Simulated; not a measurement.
**LiAt (space group P6_3mc, from a cell of LiI)**

Level of theory: DFT, PBEsol, scalar-relativistic, no spin polarisation; plane waves to 600 eV with PAW datasets, Γ-centred 6×6×4 mesh, 0.05 eV Gaussian smearing. The datasets are the program's generated set soft_2.

```yaml
crystal:
  lattice:
    - [4.65486, 0.00000, 0.00000]
    - [-2.32743, 4.03123, 0.00000]
    - [0.00000, 0.00000, 7.47291]
  atoms:
    - { symbol: At, position: [0.33333, 0.66667, 0.37732] }
    - { symbol: At, position: [0.66667, 0.33333, 0.87732] }
    - { symbol: Li, position: [0.33333, 0.66667, 0.99768] }
    - { symbol: Li, position: [0.66667, 0.33333, 0.49768] }
```

This is a trial structure made by placing the elements on a prototype's sites, so it needn't be the stable form.

Elastic constants come from the stress of slightly strained cells with relaxed atoms, in GPa, Voigt order xx, yy, zz, yz, xz, xy in the Cartesian frame of the vectors above.

```
19.15 12.40 11.61  0.00  0.00  0.00
12.40 19.15 11.61  0.00  0.00  0.00
11.61 11.61 20.03  0.00  0.00  0.00
 0.00  0.00  0.00  3.52  0.00  0.00
 0.00  0.00  0.00  0.00  3.52  0.00
 0.00  0.00  0.00  0.00  0.00  3.37
```

Task: Work out the Voigt, Reuss and Hill moduli.

Result: Voigt: K = (C11 + C22 + C33 + 2(C12 + C13 + C23))/9 = 14.4 GPa, G = (C11 + C22 + C33 − C12 − C13 − C23 + 3(C44 + C55 + C66))/15 = 3.6 GPa. Reuss, from the compliances S = C⁻¹: K = 14.4 GPa, G = 3.6 GPa. Hill means: K = 14.4 GPa, G = 3.6 GPa.

Task: And Young's modulus, Poisson's ratio, Pugh's ratio and the anisotropy?

Result: E = 9KG/(3K + G) = 9.9 GPa, ν = (3K − 2G)/(6K + 2G) = 0.39, K/G = 4.02 (over the 1.75 that Pugh's rule, made for metals, takes as the line between brittle and ductile), universal anisotropy index 5G_V/G_R + K_V/K_R − 6 = 0.03. The eigenvalues of C are 3.4, 3.5, 3.5, 6.8, 8.4, 43 GPa, all positive.

Task: What sound velocities and Debye temperature follow for a polycrystal?

Result: With a density of 5.138 g/cm³ (mean mass 108.5 u, 35.06 Å³/atom), K = 14.39 and G = 3.58 GPa from the unrounded constants, v_l = √((K + 4G/3)/ρ) = 1930 m/s and v_t = √(G/ρ) = 840 m/s. The mean [(1/v_l³ + 2/v_t³)/3]^(−1/3) is 940 m/s, and θ_D = (ħ/k_B)(6π²/V)^(1/3) v_m ≈ 86 K, with V the volume an atom. This is the low-temperature, elastic estimate.

The equation of state, an independent route, gives B0 = 14.4 GPa; its match is the Reuss value, 14.4 GPa, which holds for uniform pressure.

It took of the order of 4 core-minutes on a shared host.

These numbers lack spin–orbit coupling. The cutoff lies a little under the one recommended for one of the datasets.

Hardware for the timed runs behind this: 4 threads of Arm Neoverse N1 (where recorded). Some machines were shared, and the program was a development build.
